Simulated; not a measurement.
PtPb in a hypothetical anti-NiAs arrangement (P6_3/mmc, Pb on the Ni sites and Pt on the As sites, the reverse of real PtPb) at seven volumes, plane-wave PAW r²SCAN, shape and atoms relaxed at each. One row is withheld.

| V (Å³/atom) | P (GPa) |
|---|---|
| 20.676 | 9.60 |
| 21.358 | 5.85 |
| 22.040 | 2.76 |
| 22.721 | 0.00 |
| 23.403 | -2.24 |
| 24.085 | ? |
| 24.766 | -5.90 |

### Question
Fit the shown pressures and predict the withheld one.

### Answer
P = (3/2)B₀(x^(7/2) − x^(5/2))[1 + (3/4)(B′ − 4)(x − 1)] with x = (V₀/V)^(2/3). Least squares on the six rows gives V₀ = 22.731 Å³/atom, B₀ = 82.6 GPa, B′ = 4.29. At V = 24.085, x = 0.9622 and P = -4.22 GPa. The run itself gave -4.22 GPa.

The workflow started from an entry of the Crystallography Open Database (COD). With the two elements' sites swapped against the known NiAs-type phase, these values don't describe real PtPb. Symmetry was held in the r²SCAN relaxation; whether a distortion lowers the energy is not shown. The run is not spin-polarised. Scalar-relativistic: spin–orbit coupling is off unless named, which matters more the heavier the elements.

Potentials: the later of the program's two PAW sets.
